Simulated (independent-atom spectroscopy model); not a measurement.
**Angle-resolved photoemission from 2 nm Ga₂O₃ on GaN**

Model calculation of the angle-resolved photoelectron peak ratio of a uniform film on a substrate, with effective attenuation lengths from TPP-2M inelastic mean free paths (nominal band gaps) corrected for elastic scattering by the single-scattering albedo, Dirac-Hartree-Slater cross sections, magic-angle geometry in the dipole approximation. Angles are from the surface normal. Film Ga₂O₃ (5.37 g/cm³) on GaN (6.15 g/cm³), photon energy 9251.7 eV, peaks O 1s (film) and N 1s (substrate).

Attenuation lengths: 10.9 nm for the film peak in the film, 11.0 nm for the substrate peak in the film and 10.6 nm in the substrate.

The ratio is R = R∞·[1 − exp(−d/(L_f cos θ))]/exp(−d/(L_s cos θ)), with L_f and L_s the first two lengths and R∞ = 2.155 the ratio of the bulk signals, which holds the third.

```
emission angle (°)  film/substrate ratio
                 0                 0.433
                10                 0.441
                20                 0.464
                30                 0.508
                40                 0.582
                45                 0.637
                50                 0.710
                55                 0.810
```
